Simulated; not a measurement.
Stress against strain in HfB

```xyz
2
Lattice="0.0000 2.3100 2.3100 2.3100 0.0000 2.3100 2.3100 2.3100 0.0000" Properties=species:S:1:pos:R:3 pbc="T T T"
Hf    2.3100    2.3100    2.3100
B     0.0000    0.0000    0.0000
```

Atoms are numbered in the order listed.

The cell comes from COD entry 1511179, which wasn't checked; take it as a given geometry.

Spin polarisation is left out, and whether a magnetic state lies lower isn't shown here.

No spin–orbit coupling, which matters for the heavy atoms here.

Computed with DFT, LDA, all-electron LAPW, scalar-relativistic.

Settings: a Γ-centred 15×15×15 k mesh, Fermi–Dirac smearing of 0.05 eV, basis error target 0.25 meV/atom, no spin polarisation.

The strain is applied along the Cartesian axes of the cell as listed (γ is the engineering shear, twice εxy = εyz = εzx). Fractional coordinates are held (clamped ions).

σ is the change of stress from the unstrained cell, whose pressure is 18.26 GPa (positive in compression); in σ tension is positive, so slopes are stress–strain coefficients at that pressure. In a metal the k mesh adds noise.

Only quantities that a quadratic follows smoothly over the whole series are listed; rougher ones are left out.

| γ | σxy (GPa) |
| --- | --- |
| -0.0200 | -1.26 |
| -0.0100 | -0.65 |
| 0.0000 | 0.00 |
| 0.0200 | 1.37 |

Question: Fit the series and read off the stiffness at zero strain.

Answer: Least-squares fits y = p0 + p1 x + p2 x² to the rows give σxy (GPa): p1 = 65.8, p2 = 140. So C44 (clamped ions) = 66 GPa.

Question: One run, at γ = 0.0100, is withheld. Predict its row.

Answer: The fits give 0.67; the run gave 0.67.

Timing: 5 timed runs behind this (inputs of 2 atoms) took 30 s to 1.7 min of wall time each (median 1.7 min), on one thread of Arm Neoverse V1 or Intel Xeon Platinum 8488C (Sapphire Rapids). Launch command: `dft run input.yaml --threads 1 --pin off --max-ram 3072MiB --backend cpu --events-out ev --progress --plain --runs-dir out`. The hosts were shared, so the times are rough. The program was a development build.
